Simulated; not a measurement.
# GeBr2: rattling a relaxed structure

It was reached by relaxing an invented guess, and it needn't be the stable form of this composition.

Theory: DFT PBE, scalar-relativistic, plane waves, PAW. Settings: cutoff 420 eV, Γ-centred mesh 4×4×1 on the computed 12-atom cell, Gaussian smearing of 0.02 eV; no spin polarisation.

Only a and b repeat, and vacuum parts the sheet from its images along c.

```
CELL_PARAMETERS angstrom
8.53752 0.00605 0.00000
0.00188 7.08156 0.00000
0.00000 0.00000 30.21711
ATOMIC_POSITIONS crystal
Ge 0.00368 0.02113 0.26236
Ge 0.50365 0.97907 0.26724
Ge 0.24637 0.52079 0.26232
Ge 0.74628 0.47896 0.26710
Br 0.22279 0.18528 0.21361
Br 0.78165 0.14667 0.21064
Br 0.96835 0.35326 0.31881
Br 0.52729 0.31479 0.31589
Br 0.28163 0.85415 0.31887
Br 0.72298 0.81499 0.31592
Br 0.46830 0.64602 0.21064
Br 0.02703 0.68489 0.21360
```

For the test it was strained at random (σ = 1.5 % a component), the atoms were moved at random (σ = 0.05 Å), and all was relaxed again on a coarse 2×2×1 mesh (in the run’s order of axes) with 0.10 eV smearing, with no symmetry imposed.

Question: Does it come back?

Answer: It returns, within 1 meV/atom of the unmoved cell on that mesh and with the same symmetry when read at 0.1 Å (P1 at 0.01 Å, so small strains and shifts remain). So it is stable against the distortions that fit this cell and that this random move excites. Modes that don't fit the cell aren't tested.

Wall time of the runs with 12 atoms in the input, where recorded: PBE single point, 7.8 s; PBE cell relaxation (2 runs), 54 to 77 s each. They ran on 4 threads of Arm Neoverse V2. Launch command: `dft run input.yaml --threads 4 --pin off --max-ram 8192MiB --backend cpu --events-out ev --progress --plain --runs-dir out`. The times give a sense of scale, and aren't a controlled comparison. The hosts were shared with other jobs. The program was a development build.
